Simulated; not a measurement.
GeSb$_{2}$Te$_{4}$:
```xyz
7
Lattice="2.1310 1.2304 13.8711 -2.1310 1.2304 13.8711 0.0000 -2.4607 13.8711" Properties=species:S:1:pos:R:3 pbc="T T T"
Ge     0.0000     0.0000     0.0000
Sb     0.0000     0.0000    17.5596
Sb     0.0000     0.0000    24.0537
Te     0.0000     0.0000     5.3876
Te     0.0000     0.0000    36.2256
Te     0.0000     0.0000    12.1912
Te     0.0000     0.0000    29.4221
```

Relaxed with r²SCAN+D4.

Task: Give charges and volumes of the independent atoms from Bader basins, r²SCAN+D4 (plane waves, PAW).

Result: 

```csv
atom,Bader charge (e),Bader volume (Å³)
Ge1,+0.44,20.2
Sb2,+0.60,25.6
Te4,-0.35,39.7
Te6,-0.47,33.7
```

Space group R-3m. The r²SCAN+D4 relaxation kept the symmetry of its start. Spin–orbit coupling is left out wherever it is not named.

Potentials: the later of the program's two PAW sets.
